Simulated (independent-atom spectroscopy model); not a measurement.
Angle-resolved photoemission from 0.38 nm Au on SrTiO₃

Simulated: angle-resolved photoelectron peak ratio of a uniform film on a substrate, with effective attenuation lengths from TPP-2M inelastic mean free paths (nominal band gaps) corrected for elastic scattering by the single-scattering albedo, Dirac-Hartree-Slater cross sections, magic-angle geometry in the dipole approximation. Angles are from the surface normal. Film Au (18.11 g/cm³) on SrTiO₃ (5.12 g/cm³), photon energy 1253.6 eV, peaks Au 4f7/2 (film) and O 1s (substrate).

Attenuation lengths: 1.09 nm for the film peak in the film, 0.772 nm for the substrate peak in the film and 1.25 nm in the substrate.

The ratio is R = R∞·[1 − exp(−d/(L_f cos θ))]/exp(−d/(L_s cos θ)), with L_f and L_s the first two lengths and R∞ = 3.271 the ratio of the bulk signals, which holds the third.

```tsv
emission angle (°)	film/substrate ratio
0	1.57
10	1.61
20	1.71
30	1.91
40	2.27
45	2.55
50	2.94
55	3.51
```
